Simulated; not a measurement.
The relaxed structure here is a generated cell of TaAs: the first start was made by a random draw of sites in a space group, and the end was not matched to a known phase here, so it may be hypothetical. Known forms of TaAs include space group No. 109.

A relaxed structure of TaAs. Space group Fd-3m (No. 227), AFLOW prototype AB_cF16_227_a_b (B32, as in NaTl). Calculation: PBE (plane waves to 420 eV, PAW, scalar-relativistic).

```cif
data_As2Ta2
_chemical_formula_sum 'As2 Ta2'
_space_group_name_H-M_alt 'P 1'
_space_group_IT_number 1
_cell_length_a 4.61991
_cell_length_b 4.61991
_cell_length_c 4.61991
_cell_angle_alpha 60.000
_cell_angle_beta 60.000
_cell_angle_gamma 60.000
loop_
_space_group_symop_operation_xyz
  'x, y, z'
loop_
_atom_site_label
_atom_site_type_symbol
_atom_site_fract_x
_atom_site_fract_y
_atom_site_fract_z
_atom_site_occupancy
As1 As 0.75000 0.75000 0.75000 1
As2 As 0.50000 0.50000 0.50000 1
Ta1 Ta 0.25000 0.25000 0.25000 1
Ta2 Ta 0.00000 0.00000 0.00000 1
```

```json
{
  "volume_per_atom": "17.43 Å³",
  "density": "12.19 g/cm³",
  "band_gap": "zero (metallic)",
  "Density of states at the Fermi level": "about 0.15 states/eV/atom (0.05 eV Fermi–Dirac broadening, 12×12×12 k-mesh)",
  "shortest_distances": "As–As 2.83 Å; As–Ta 2.83 Å; Ta–Ta 2.83 Å",
  "k-mesh": "12×12×12"
}
```

Band energies at high-symmetry points (eV from the Fermi level; labels of this space group; no spin-orbit coupling), from −5 eV up to 3.0 eV:

```csv
point,energies
Γ,-4.47 -4.47 -4.47 -3.04 -3.04 -3.04 -2.26 -2.26 -0.25 1.62 1.62 1.62
X,-4.46 -4.46 -0.74 -0.74 0.20 0.20 0.34 0.34 0.53 0.53
U,-3.79 -2.47 -1.82 -1.16 -0.69 -0.68 0.69 1.21 1.26 2.27
K,-3.79 -2.47 -1.82 -1.16 -0.69 -0.68 0.69 1.21 1.26 2.27
L,-2.32 -2.32 -1.56 0.01 0.01 1.94 1.94 2.18 2.40
W,-2.73 -2.73 -1.82 -1.82 -0.68 -0.68 0.92 0.92 1.98 1.98
```

No spin polarisation in the result.

The run could not lose the symmetry of its start, so the end can be a saddle point.
